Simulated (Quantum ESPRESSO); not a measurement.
## Quadrupole interaction in LaF₃

```
LaF3
1.0
    4.14800     0.00000     0.00000
   -2.07400     3.59227     0.00000
    0.00000     0.00000     7.35400
La F
2 6
Cartesian
  0.00000   2.39485   1.83850
  2.07400   1.19743   5.51550
  0.00000   0.00000   1.83850
  0.00000   0.00000   5.51550
  0.00000   2.39485   4.26333
  2.07400   1.19743   0.58633
  0.00000   2.39485   6.76767
  2.07400   1.19743   3.09067
```
The cell was made here from an entry of the Crystallography Open Database (unchecked): atoms relaxed with PBE in the measured cell (PBE without dispersion, pw.x of a modified build of Quantum ESPRESSO, symmetry kept).  Stability against distortions was not tested. The run has no spin polarisation.

Computed: field gradients by a PBE PAW density (pw.x of Quantum ESPRESSO, JTH datasets) with the all-electron reconstruction of Petrilli and co-workers, 30 Ha, k-mesh 6×6×3 through Γ.

| site | site symmetry | Vzz (a.u.) | η_Q | ∣C_Q∣ (MHz) |
|---|---|---|---|---|
| La (atoms 1, 2) | -6m2 | -0.204 | 0.00 | 9.57 (¹³⁹La) |
| F1 (atoms 3, 4) | -6m2 | -0.253 | 0.00 | – |
| F2 (atoms 5, 6, 7, 8) | 3m | 0.057 | 0.00 | – |

Quadrupole moments taken as inputs (sizes, barn, from the tables of PySCF and pymatgen): ¹³⁹La 0.2.

Convention: |Vzz| is the largest principal value, η_Q = (Vxx − Vyy)/Vzz, |C_Q| = |eQVzz/h|. Cores are frozen. Against all-electron runs on small test molecules, this scheme's |Vzz| missed by −6 to +4 % (−29 % in KF) on F. La had no test against all-electron runs. Spin–orbit coupling is left out, a limit on La. The structure is static (0 K, no zero-point motion).
